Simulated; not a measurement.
**Vacancy hop by nudged elastic band: GaAg**

Input:

```yaml
crystal:
  lattice:
    - [6.344088, 0.0, 0.0]
    - [0.0, 6.344088, 0.0]
    - [0.0, 0.0, 6.344088]
  atoms:
    - { symbol: Ga, position: [0.24510557, 0.25532326, 0.2511697] }
    - { symbol: Ag, position: [0.00457743, -0.00634249, -0.00288965] }
    - { symbol: Ga, position: [0.25023301, 0.25477811, 0.74684979] }
    - { symbol: Ag, position: [-0.00133452, 0.00392209, 0.5053976] }
    - { symbol: Ga, position: [0.25204968, 0.74963414, 0.2509764] }
    - { symbol: Ag, position: [-0.00335428, 0.50026751, 0.00112064] }
    - { symbol: Ga, position: [0.24918601, 0.74971865, 0.74876629] }
    - { symbol: Ag, position: [-0.00184151, 0.50186446, 0.49753385] }
    - { symbol: Ga, position: [0.75030268, 0.24995879, 0.24640757] }
    - { symbol: Ag, position: [0.49839378, -0.00047667, -0.00230217] }
    - { symbol: Ga, position: [0.75369759, 0.25749946, 0.7501206] }
    - { symbol: Ga, position: [0.7518337, 0.75174675, 0.25577734] }
    - { symbol: Ag, position: [0.50333172, 0.50114593, 0.00346462] }
    - { symbol: Ga, position: [0.74857801, 0.74442201, 0.7459186] }
    - { symbol: Ag, position: [0.50280715, 0.50234338, 0.50542654] }
kpoints:
  mp_grid: { grid: [2, 2, 2] }
magnetization:
  spin_polarized: false
scf:
  occupations: { method: cold, width: 0.15 }
hamiltonian:
  pseudopotentials: { kind: paw }
  xc: pbe
basis:
  ecutwfc: 420
neb:
  images: 5
  relax_end_points: true
  climbing: true
  f_tol: 0.05
  max_iterations: 40
  order_check: false
  final_atoms:
    - { symbol: Ga, position: [0.24510557, 0.25532326, 0.2511697] }
    - { symbol: Ag, position: [0.00457743, -0.00634249, -0.00288965] }
    - { symbol: Ga, position: [0.25023301, 0.25477811, 0.74684979] }
    - { symbol: Ag, position: [-0.00133452, 0.00392209, 0.5053976] }
    - { symbol: Ga, position: [0.25204968, 0.74963414, 0.2509764] }
    - { symbol: Ag, position: [-0.00335428, 0.50026751, 0.00112064] }
    - { symbol: Ga, position: [0.24918601, 0.74971865, 0.74876629] }
    - { symbol: Ag, position: [-0.00184151, 0.50186446, 0.49753385] }
    - { symbol: Ga, position: [0.75030268, 0.24995879, 0.24640757] }
    - { symbol: Ag, position: [0.50162729, -0.0021909, -0.49625067] }
    - { symbol: Ga, position: [0.75369759, 0.25749946, 0.7501206] }
    - { symbol: Ga, position: [0.7518337, 0.75174675, 0.25577734] }
    - { symbol: Ag, position: [0.50333172, 0.50114593, 0.00346462] }
    - { symbol: Ga, position: [0.74857801, 0.74442201, 0.7459186] }
    - { symbol: Ag, position: [0.50280715, 0.50234338, 0.50542654] }
```

The command:

```bash
dft run input.yaml --threads 4 --pin off --max-ram 8192MiB --backend cpu --events-out ev --progress --plain --runs-dir out
```

Origin of the cell: a database entry, scaled a little.

The cell is 2×2×2 cells of GaAg with one Ag taken out; atom 10 (Ag) hops into the empty site, 3.13 Å away before the end points are relaxed. All atoms were shaken by about 0.02 Å first.

Output (shortened):

```
SCF iter   1: F=—  HF=-83395.797716 eV  Δρ=2.76e-3  dr2=1.94e-2  defer=35
SCF iter   2: F=—  HF=-83395.798864 eV  S|Δr|=    0.00e0  Δρ=2.29e-3  dr2=1.30e-2  defer=40
SCF iter   3: F=—  HF=-83395.796607 eV  S|Δr|=    0.00e0  Δρ=1.17e-3  dr2=3.14e-3  defer=40
[… 3 lines left out …]
SCF iter   7: F=—  HF=-83395.795735 eV  S|Δr|=    0.00e0  Δρ=1.29e-5  dr2=8.66e-7  defer=40
SCF iter   8: F=—  HF=-83395.795735 eV  S|Δr|=    0.00e0  Δρ=6.58e-6  dr2=1.59e-7  defer=40
SCF iter   9: F=-83395.795735 eV  HF=-83395.795735 eV  S|Δr|=    0.00e0  Δρ=1.91e-6  dr2=1.40e-8
NEB iter   1: max|band force component| = 4.330e0 eV/Å  barrier→ = 3.1764 eV  barrier← = 3.1764 eV  Δτ_max = 0.2000 Å  (66 SCF iters)
NEB iter   2: max|band force component| = 9.039e-1 eV/Å  barrier→ = 1.1861 eV  barrier← = 1.1862 eV  Δτ_max = 0.1012 Å  (46 SCF iters)
NEB iter   3: max|band force component| = 5.818e-1 eV/Å  barrier→ = 0.9843 eV  barrier← = 0.9843 eV  Δτ_max = 0.0859 Å  (41 SCF iters)
NEB iter   4: max|band force component| = 1.642e-1 eV/Å  barrier→ = 0.9066 eV  barrier← = 0.9067 eV  CI = image 3  Δτ_max = 0.1607 Å  (45 SCF iters)
NEB iter   5: max|band force component| = 5.255e-1 eV/Å  barrier→ = 0.8882 eV  barrier← = 0.8882 eV  CI = image 3  Δτ_max = 0.0753 Å  (45 SCF iters)
NEB iter   6: max|band force component| = 1.298e-1 eV/Å  barrier→ = 0.8334 eV  barrier← = 0.8335 eV  CI = image 3  Δτ_max = 0.0481 Å  (41 SCF iters)
NEB iter   7: max|band force component| = 1.363e-1 eV/Å  barrier→ = 0.8119 eV  barrier← = 0.8119 eV  CI = image 3  Δτ_max = 0.0242 Å  (38 SCF iters)
NEB iter   8: max|band force component| = 1.240e-1 eV/Å  barrier→ = 0.8004 eV  barrier← = 0.8004 eV  CI = image 3  Δτ_max = 0.0483 Å  (38 SCF iters)
NEB iter   9: max|band force component| = 1.244e-1 eV/Å  barrier→ = 0.7761 eV  barrier← = 0.7762 eV  CI = image 3  Δτ_max = 0.0964 Å  (38 SCF iters)
NEB iter  10: max|band force component| = 2.095e-1 eV/Å  barrier→ = 0.7395 eV  barrier← = 0.7395 eV  CI = image 3  Δτ_max = 0.0482 Å  (41 SCF iters)
NEB iter  11: max|band force component| = 1.344e-1 eV/Å  barrier→ = 0.7316 eV  barrier← = 0.7316 eV  CI = image 3  Δτ_max = 0.0965 Å  (34 SCF iters)
NEB iter  12: max|band force component| = 1.262e-1 eV/Å  barrier→ = 0.7265 eV  barrier← = 0.7265 eV  CI = image 3  Δτ_max = 0.0399 Å  (38 SCF iters)
NEB iter  13: max|band force component| = 5.007e-2 eV/Å  barrier→ = 0.7253 eV  barrier← = 0.7254 eV  CI = image 3  Δτ_max = 0.0214 Å  (33 SCF iters)
NEB iter  14: max|band force component| = 1.247e-2 eV/Å  barrier→ = 0.7250 eV  barrier← = 0.7250 eV  CI = image 3  Δτ_max = 0.0000 Å  (27 SCF iters)
--- NEB band (7 images, 14 band iterations, 571 SCF iterations, 146 more in tests of the images' electronic states and relaxations of end points) ---
  forward barrier  = 0.724969 eV
  backward barrier = 0.724992 eV
  lagrangian_above_aufbau_ev (what the smearing adds, to first order; not taken off the barriers): saddle image +0.003264 eV, end points +0.005275 and +0.005211 eV
  climbing image's point = of an order that was not read
  energies are F+E_penalty+E_count in eV, relative to image 0
  image     s (Å)  Δ vs image 0  max|band force component| (eV/Å)
      0    0.0000      0.000000                                 —
      1    0.9788      0.004843                          1.211e-2
      2    1.9571      0.302545                          4.922e-3
  *   3    2.9351      0.724969                          4.404e-3
      4    3.9162      0.300126                          4.962e-3
      5    4.8975      0.004999                          1.247e-2
      6    5.8794     -0.000022                                 —
```

The converged band:

```
image  path over all atoms (Å)  ΔF (eV)  Ag x      y  z (Å)
    0                     0.00    0.000  3.01  -0.17  -0.09
    1                     0.98    0.005  3.01  -0.15  -0.06
    2                     1.96    0.303  2.96  -0.09  -0.68
    3                     2.94    0.725  2.89   0.01  -1.58
    4                     3.92    0.300  2.96   0.11  -2.49
    5                     4.90    0.005  3.01   0.17  -3.11
    6                     5.88    0.000  3.02   0.18  -3.07
```

Relaxed start, forces in eV/Å:

```xyz
15
Lattice="6.344 0.000 0.000 0.000 6.344 0.000 0.000 0.000 6.344" Properties=species:S:1:pos:R:3:forces:R:3 pbc="T T T" image=0
Ga    1.754    1.424    1.754    0.003    0.006    0.005
Ag    0.154    0.075   -0.153    0.003    0.002   -0.002
Ga    1.787    1.674    4.640   -0.001   -0.005   -0.005
Ag   -0.093    0.166    3.346    0.004    0.003    0.000
Ga    1.508    4.885    1.788    0.002    0.000   -0.001
Ag    0.084    3.097    0.086    0.001    0.000   -0.004
Ga    1.576    4.664    4.562   -0.002    0.002    0.000
Ag   -0.152    3.027    3.104    0.000   -0.002   -0.001
Ga    4.639    1.393    1.506    0.000   -0.001    0.007
Ag    3.015   -0.165   -0.093   -0.004   -0.004   -0.001
Ga    4.563    1.605    4.859   -0.001    0.001    0.000
Ga    4.858    4.963    1.575   -0.001   -0.002    0.003
Ag    3.105    3.331    0.155   -0.004    0.005    0.002
Ga    4.772    4.753    4.772    0.000   -0.005    0.001
Ag    3.346    3.272    3.015    0.001   -0.001   -0.004
```

Highest image (3), forces in eV/Å:

```xyz
15
Lattice="6.344 0.000 0.000 0.000 6.344 0.000 0.000 0.000 6.344" Properties=species:S:1:pos:R:3:forces:R:3 pbc="T T T" image=3
Ga    1.849    1.646    1.392   -0.002    0.002   -0.002
Ag    0.326   -0.174    0.160    0.003    0.002    0.003
Ga    1.276    1.884    4.975    0.001   -0.002   -0.004
Ag    0.326    0.187    3.018    0.003   -0.002   -0.003
Ga    1.849    4.711    1.786   -0.002   -0.002    0.002
Ag   -0.243    3.390    0.232    0.001    0.001    0.004
Ga    1.276    4.472    4.546    0.002    0.002    0.004
Ag   -0.243    2.967    2.945    0.001   -0.001   -0.004
Ga    4.533    1.300    1.397   -0.002    0.000   -0.002
Ag    2.893    0.006   -1.583    0.003    0.000    0.000
Ga    4.987    1.443    4.951   -0.003    0.002    0.000
Ga    4.533    5.056    1.781   -0.002    0.000    0.002
Ag    3.288    3.492   -0.189    0.001   -0.002    0.002
Ga    4.987    4.914    4.571   -0.003   -0.002    0.000
Ag    3.288    2.865    3.367    0.001    0.002   -0.002
```

Relaxed end, forces in eV/Å:

```xyz
15
Lattice="6.344 0.000 0.000 0.000 6.344 0.000 0.000 0.000 6.344" Properties=species:S:1:pos:R:3:forces:R:3 pbc="T T T" image=6
Ga    1.510    1.468    1.390   -0.001   -0.001    0.002
Ag   -0.092   -0.154   -0.170    0.001    0.002    0.002
Ga    1.576    1.693    4.960   -0.003   -0.001   -0.004
Ag    0.154   -0.066    3.330    0.005    0.001   -0.003
Ga    1.757    4.932    1.423    0.000    0.001    0.001
Ag   -0.150    3.330    0.077   -0.001    0.002   -0.002
Ga    1.790    4.684    4.885    0.001   -0.002   -0.003
Ag    0.086    3.262    3.091    0.000    0.000    0.001
Ga    4.860    1.393    1.600    0.000   -0.001    0.008
Ag    3.016    0.179   -3.070   -0.001   -0.002   -0.004
Ga    4.777    1.609    4.747    0.001    0.000   -0.002
Ga    4.638    4.966    1.667   -0.001    0.001    0.007
Ag    3.347    3.082    0.164    0.000    0.001    0.000
Ga    4.563    4.751    4.664   -0.002   -0.003   -0.004
Ag    3.104    3.024    3.023   -0.001    0.002    0.000
```

Barrier of this path: 0.72 eV forwards, 0.72 eV backwards, after 14 band iterations.

Caveats: no moments, though an odd count or open d shells may carry them; the k mesh is coarse if the cell is a metal; a small cell with a neutral vacancy and no spin, whose shape can make like sites unlike; the cell is held at a rescaled volume, and strain moves barriers; the hop was drawn among near neighbours and need not be the easiest path; few images and a loose tolerance, and neither the top nor the ends were tested for their order.

Cost: a run of the calculation behind this (15 atoms in its input) needed 18 min (wall time) on 4 threads of Arm Neoverse N1, with a peak memory of 2.1 GiB. The host was shared, so the time is rough. The program was a development build.
